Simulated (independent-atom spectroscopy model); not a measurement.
## Ta₃SnS₆: ion backscattering

Material: Ta₃SnS₆, density 6.695 g/cm³ (from a DFT-relaxed cell). Simulated ion backscattering from a thin film (Rutherford cross sections with L'Ecuyer screening, mean atomic weights, no energy loss or resonances); ideal resolution, and atoms about as light as the ion give no peak.

Input settings:

```yaml
task: "rbs"
elements: ["Ta", "Sn", "S"]
counts: [3, 1, 6]
density: 6.695   # g/cm^3
ion: "He"
ion_energy: 1.0   # MeV
scattering_angle: 170   # deg
```

Conditions: 1 MeV ⁴He ions, scattering angle 170°.

| energy (keV) | assignment | relative intensity | kinematic factor | cross section (b/sr) |
| --- | --- | --- | --- | --- |
| 608 | S | 9.6 | 0.6076 | 1.30 |
| 875 | Sn | 15.8 | 0.8747 | 12.9 |
| 916 | Ta | 100.0 | 0.9159 | 27.2 |
